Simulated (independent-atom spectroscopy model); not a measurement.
Simulated without chemical shifts from Dirac-Slater cross sections, dipole angular factors and TPP-2M paths; analyser transmission is flat. The TPP-2M gap parameter is set to 0, which shortens the paths if the solid is an insulator. Listed are full shells bound by more than 14 eV, with kinetic energy above 150 eV and area above 1 % of the strongest (a doublet is listed only if both partners pass the cuts on binding and kinetic energy, and then whole if its stronger partner passes 1 %); Auger lines and the 2s levels of N, O and F are left out, and shallow levels are bands in real solids. Conditions: photon energy 1486.7 eV, 60° between source and analyser; density 9.296 g/cm³.

Question: Which composition gives this spectrum?

```tsv
binding energy (eV)	relative intensity
66.2	18.6
68.0	9.7
75.1	7.0
77.3	3.6
110.8	11.5
122.5	4.1
852.7	100.0
870.0	50.7
932.7	35.6
952.3	17.9
1008.6	31.3
1096.7	9.8
```

In this model the signal per atom, relative to the largest, is 0.937 for the peak at 852.7, 1.00 for the peak at 932.7.

A. CuNi
B. Cu₂Ni
C. Cu₃Ni
D. CuNi₃

Answer: D. Assignments: 66.2 Ni 3p3/2, 68.0 Ni 3p1/2, 75.1 Cu 3p3/2, 77.3 Cu 3p1/2, 110.8 Ni 3s, 122.5 Cu 3s, 852.7 Ni 2p3/2, 870.0 Ni 2p1/2, 932.7 Cu 2p3/2, 952.3 Cu 2p1/2, 1008.6 Ni 2s, 1096.7 Cu 2s. Intensity over signal per atom gives Ni 100.0/0.937 ≈ 110, Cu 35.6/1.00 ≈ 36, in the ratio 3 : 1.
